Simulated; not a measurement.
Input file for the unnamed code:

Unnamed-code input:
```yaml
crystal:
  lattice:
    - [1.9320656137, -5.9759542029, 0.0]
    - [1.9320656137, 5.9759542029, 0.0]
    - [0.0, 0.0, 3.928706074]
  atoms:
    - { symbol: Ti, position: [0.8438622294, 0.1561377706, 0.0] }
    - { symbol: Ti, position: [0.1561377706, 0.8438622294, 0.0] }
    - { symbol: Al, position: [0.5, 0.5, 0.0] }
    - { symbol: Al, position: [0.0, 0.0, 0.5] }
    - { symbol: Al, position: [0.6729234281, 0.3270765719, 0.5] }
    - { symbol: Al, position: [0.3270765719, 0.6729234281, 0.5] }
kpoints:
  mp_grid: { grid: [11, 11, 10] }
basis: { xc_grid: 2 }
hamiltonian:
  xc: lda
  pseudopotentials: { kind: paw }
scf:
  occupations: { method: gaussian, width: 0.1 }
relax:
  f_tol: 0.002
  max_steps: 60
  cell: { stress_tol: 0.015 }
output: { eigenvalues: true }
```

Output (shortened):

```
Relaxation: its limit of steps is 60 (relax.max_steps)
Pseudopotentials: kind: paw
Pseudopotential: Ti, paw, valence charge 12
Pseudopotential: Al, paw, valence charge 3
Functional definition: SPW92
Crystal: 6 atoms, lattice volume = 90.721 Å³
Basis set: ecut = 420 eV, 1789 PW (Γ), exchange–correlation on 90×90×54 points (8 copies of the dense FFT grid, shifted against one another)
Bands: 24, of which v1, the nominal top of the filled ones, is band 18 counted from 1 (17 counted from 0)
Symmetry: 8 space group operations
Space group: Cmmm (ITA 65), of the structure as read, at distance tolerance 4.5e-5 Å
k-points: 216 of 1210
PAW frozen core: Ti, regenerated for the run's functional, and the local potential with it
PAW frozen core: Al, regenerated for the run's functional, and the local potential with it
Initial wavefunctions: pseudopotential atomic-orbital guess
Eigensolver: davidson
Functional: x = slater, c = lda
all-band conjugate gradients solve this SCF's bands
SCF 1 converged in 6 iterations: F = -6954.819129 eV  dr2 = 2.12e-8
relax step   1: F+E_penalty+E_count = -6954.81912883 eV  Δ(F+E_penalty+E_count) = +0.000e0 eV  max|allowed force component| = 7.340e-3 eV/Å  Δτ_max = 0.0000 Å  P = +0.003 GPa  Ω = 90.721 Å³  (6 SCF iters, dr2 threshold 1.00e-7 eV, accepted)
density extrapolation: transplant  |δρ|_rms = 2.676e-2 e/Å³  SAD shift = 1.609e-3 e/Å³
Crystal: 6 atoms, lattice volume = 90.736 Å³
Initial density: handed on by an earlier stage of this run
Initial wavefunctions: those handed on with the density
SCF 2 converged in 6 iterations: F = -6954.819154 eV  dr2 = 2.66e-11
relax step   2: F+E_penalty+E_count = -6954.81915433 eV  Δ(F+E_penalty+E_count) = -2.551e-5 eV  max|allowed force component| = 4.419e-3 eV/Å  Δτ_max = 0.0008 Å  P = -0.008 GPa  Ω = 90.736 Å³  energy of the carried Pulay correction = -6.216e-6 eV  (6 SCF …
density extrapolation: transplant  |δρ|_rms = 2.676e-2 e/Å³  SAD shift = 6.440e-4 e/Å³
Crystal: 6 atoms, lattice volume = 90.727 Å³
SCF 3 converged in 6 iterations: F = -6954.819161 eV  dr2 = 5.59e-12
relax step   3: F+E_penalty+E_count = -6954.81916116 eV  Δ(F+E_penalty+E_count) = -6.829e-6 eV  max|allowed force component| = 3.160e-4 eV/Å  Δτ_max = 0.0003 Å  P = +0.002 GPa  Ω = 90.727 Å³  energy of the carried Pulay correction = -2.580e-6 eV  (6 SCF …
Crystal: 6 atoms, lattice volume = 90.727 Å³
Initial wavefunctions: pseudopotential atomic-orbital guess (no wavefunctions were taken with the density)
SCF 4 converged in 8 iterations: F = -6954.819166 eV  dr2 = 6.18e-17
relax step   4: F+E_penalty+E_count = -6954.81916601 eV  Δ(F+E_penalty+E_count) = -4.846e-6 eV  max|allowed force component| = 3.111e-4 eV/Å  Δτ_max = 0.0000 Å  P = +0.002 GPa  Ω = 90.727 Å³  stress off target by 2.45e-3 GPa  SCF on the basis re-selected at …
SCF converged after 8 iterations
Stability not checked: this state was not tested for a lower state beside it, because too few of the mixer's solves of this state at the end of the SCF gave a …
Free energy (F): -6954.819166 eV
Harris-Foulkes:  -6954.819166 eV  (|F-HF|=0.00e0)
Internal energy: -6954.806211 eV  (E = F + TS)
E sigma→0 (E₀):  -6954.812688 eV
Entropy (-TS):   -0.012955 eV (-2.159 meV/atom)
Fermi energy:    10.653284 eV
--- Per-component energies (eV) ---
  E_band       = -300.860029
  E_kinetic    = 645.993745
  E_local      = -2304.494241  (includes V_loc(G=0)·N_el)
  E_nonlocal   = 70.782311
  E_hartree    = 1007.421654
  E_xc         = -354.759449
  E_vxc        = -365.668242  (∫ρ·V_xc dr)
  E_paw        = -3773.635101  (= ΣΔE_a)
  E_vpaw       = -362.317098  (= ΣTr[D̂ρ^β])
  E_aug_tail   = 0.000187  (compensation charges beyond the density's cutoff)
  E_ewald      = -2246.990085
  E_core_change = 0.874767  (= ΣΔE_core)
  E_smearing   = -0.012955  (= −TS)
  E_closure    =  0.000000  (closes the sum)
  Σ components = -6954.819166   (vs F -6954.819166, Δ=0.00e0)
--- Forces (eV/Å), atoms counted from 1 ---
  atom   1  Ti     0.00000000    -0.00031107     0.00000000
  atom   2  Ti     0.00000000     0.00031107     0.00000000
  atom   3  Al     0.00000000     0.00000000     0.00000000
  atom   4  Al     0.00000000     0.00000000     0.00000000
  atom   5  Al     0.00000000    -0.00004402     0.00000000
  atom   6  Al     0.00000000     0.00004402     0.00000000
  max |Σ_I F_I| component: 1.73e-18 eV/Å
--- Stress (GPa, compression-positive) ---
        0.002116       0.000000       0.000000
        0.000000       0.002454       0.000000
        0.000000       0.000000       0.001865
  P = ⅓ Tr σ = 0.0021 GPa (0.021 kbar)
  The stress holds the Pulay correction. Without it, at fixed plane waves, as pw.x and ABINIT print it: P = -0.0673 GPa
  The stress includes an estimate of the error left by incomplete SCF convergence (largest component 0.0000 GPa).
--- Band table (eV; the first three rows and the last of 216) ---
  k-point 0: bands = ["-45.3385", "-45.3027", "-22.0154", "-21.9919", "-21.9768", "-21.9641", "-21.8530", "-21.8058", "0.4334", "4.5396", "4.6141", "8.3846", "8.7922", "8.8661", "9.0401", "9.9668", "10.1194", "10.1387", "11.0255", "11.2446", "11.5713", …
  k-point 1: bands = ["-45.3384", "-45.3026", "-22.0178", "-21.9916", "-21.9787", "-21.9639", "-21.8528", "-21.8057", "0.5326", "4.5853", "4.7061", "7.5472", "8.8552", "9.0598", "9.0870", "9.9437", "10.0065", "10.4679", "10.7588", "11.1263", "11.5568", …
  k-point 2: bands = ["-45.3381", "-45.3024", "-22.0241", "-21.9908", "-21.9837", "-21.9635", "-21.8525", "-21.8053", "0.8263", "4.7027", "4.9764", "6.3753", "8.7241", "8.9168", "9.2224", "9.6849", "10.0854", "10.6414", "10.9626", "10.9796", "11.2768", …
  k-point 215: bands = ["-45.3365", "-45.3029", "-22.0379", "-21.9993", "-21.9697", "-21.9638", "-21.8501", "-21.8241", "2.8993", "3.6368", "3.8540", "5.7917", "8.3906", "8.4864", "8.6367", "9.7963", "10.6946", "11.5283", "11.6221", "12.0335", "12.1799", …
  band table: 24 of 24 bands, residual norms ≤ 1.0e-3 eV
--- Relaxed structure (3 steps of the walk, 3 accepted, 1 SCFs on fresh bases) ---
  F+E_penalty+E_count = -6954.81916601 eV   max|allowed force component| = 3.111e-4 eV/Å   (the final SCF, on the basis selected at the relaxed cell)
to start a new deck from the relaxed geometry:
  cell:  # Å, volume = 90.7271 Å³
    - [1.931618163065401, -5.973814489799292, 0.0]
    - [1.931618163065401, 5.973814489799292, 0.0]
    - [0.0, 0.0, 3.9312814858229226]
  atoms:
    - { symbol: Ti, position: [0.843898559643763, 0.15610144035623696, 0.0] }
    - { symbol: Ti, position: [0.15610144035623696, 0.843898559643763, 0.0] }
    - { symbol: Al, position: [0.5, 0.5, 0.0] }
    - { symbol: Al, position: [0.0, 0.0, 0.5000000000000001] }
    - { symbol: Al, position: [0.6729835279001177, 0.32701647209988244, 0.5000000000000001] }
    - { symbol: Al, position: [0.32701647209988244, 0.6729835279001177, 0.5000000000000001] }
```

Cost: roughly 120 core-seconds on shared cores.

The first step of the workflow began from a Materials Project structure, measured or hypothetical; the Crystallography Open Database files this formula in space group No. 65, but the cells were not matched. Its standing as an ambient phase is unchecked. Symmetry was held in the LDA relaxation; its stability against distortions is not shown here. No spin polarisation was allowed.

Potentials: the later of the program's two PAW sets.

The unnamed code is a plane-wave DFT program.
